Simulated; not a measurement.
Hypothetical HgI2 (2H-MoS2 type, space group P6_3/mmc), energy over volume and axial ratio

hypothetical HgI2 (2H-MoS2 type, space group P6_3/mmc)

```xyz
6
Lattice="4.0709 0.0000 0.0000 -2.0354 3.5255 0.0000 0.0000 0.0000 13.5609" Properties=species:S:1:pos:R:3 pbc="T T T"
Hg     0.0000     2.3503     3.3902
Hg     2.0354     1.1752    10.1706
I      0.0000     2.3503     8.2878
I      2.0354     1.1752     1.5073
I      2.0354     1.1752     5.2731
I      0.0000     2.3503    12.0535
```

Two coordinates are scanned: the volume, and the ratio of the stretch along z (the conventional c axis) to the stretch across it. Atoms keep their fractional coordinates.

The numbers are results of PBEsol-D3(BJ) (plane waves to 420 eV, PAW, scalar-relativistic), not measurements. k mesh 13×13×4 (Γ-centred), Fermi-Dirac smearing 0.05 eV. E stands for the smeared free energy. Compression counts positive. As the atoms are clamped, bonds stretch with the cell, which overstates energies and stresses. With partly filled bands, the response to shear is sensitive to the k mesh, so small differences along c/a are uncertain. At this level the bands of HgI2 touch or barely overlap. HgI2 was placed on the 2H-MoS2 prototype; in this space group it isn't among the measured cells at hand, so it is a hypothetical phase, unless it forms under other conditions; the measured ambient cells at hand have space group No. 36 or 137. HgI2 was relaxed with its symmetry unable to fall. Spin-orbit coupling is left out, though Hg and I are heavy. The zero of ΔE is the relaxed starting cell.

ΔE (eV/atom), with V/V₀ across and (c/a)/(c/a)₀ down:

| (c/a)/(c/a)₀ \ V/V₀ | 0.960 | 0.980 | 1.000 | 1.020 | 1.040 |
|---|---|---|---|---|---|
| 0.880 | 0.079 | 0.069 | 0.063 | 0.060 | 0.061 |
| 0.940 | 0.026 | 0.018 | 0.015 | 0.014 | 0.017 |
| 1.000 | 0.007 | 0.002 | 0.000 | 0.002 | 0.006 |
| 1.060 | 0.017 | 0.013 | 0.013 | 0.015 | 0.021 |
| 1.120 | 0.049 | 0.046 | 0.046 | 0.049 | 0.056 |

σzz (GPa), with V/V₀ across and (c/a)/(c/a)₀ down:

```tsv
(c/a)/(c/a)₀ \ V/V₀	0.960	0.980	1.000	1.020	1.040
0.880	8.6	7.2	5.9	4.8	3.8
0.940	5.2	3.9	2.8	1.8	0.9
1.000	2.1	1.0	0.0	-0.9	-1.7
1.060	-0.4	-1.5	-2.4	-3.2	-3.8
1.120	-2.6	-3.5	-4.3	-5.0	-5.7
```

Key numbers:

The modulus against c/a change at fixed volume, (3/4V)·∂²E/∂(ln c/a)² (fit, atoms clamped) comes out as 28 GPa, an upper bound as the atoms could relax. Lowest place on the grid: V/V₀ = 1.000, (c/a)/(c/a)₀ = 1.000 (0 meV/atom). Highest place on the grid: V/V₀ = 0.960, (c/a)/(c/a)₀ = 0.880 (79 meV/atom).

(A scan under strain: stresses follow from slopes of the energy per volume, elastic moduli from its curvatures.)
